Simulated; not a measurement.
Crystals of one structure type (rock salt), relaxed and computed with an electronic-structure code at the PBEsol level (PAW).

```tsv
crystal	a (Å)	gap (eV)	Θ_D (K)	G_Hill (GPa)	B₀ by P(V) fit (GPa)	K_Hill (GPa)
KF	5.307	6.15	330	18.1	33.2	33.2
KCl	6.243	5.10	235	10.0	18.4	18.5
KBr	6.550	4.34	172	8.2	15.4	15.4
KI	___	___	___	___	___	___
```

Q: Some entries are withheld; supply them.

A: 
- KI, a (Å): 7.007
- KI, gap (eV): 3.87
- KI, Θ_D (K): 131
- KI, G_Hill (GPa): 6.1
- KI, B₀ by P(V) fit (GPa): 12.2
- KI, K_Hill (GPa): 12.2

All cells were relaxed under the symmetry of their starts (and spin orders); stability against distortions was not tested throughout. Scalar-relativistic: spin–orbit coupling is off unless named, which matters more the heavier the elements.

Potentials: the later of the program's two PAW sets.
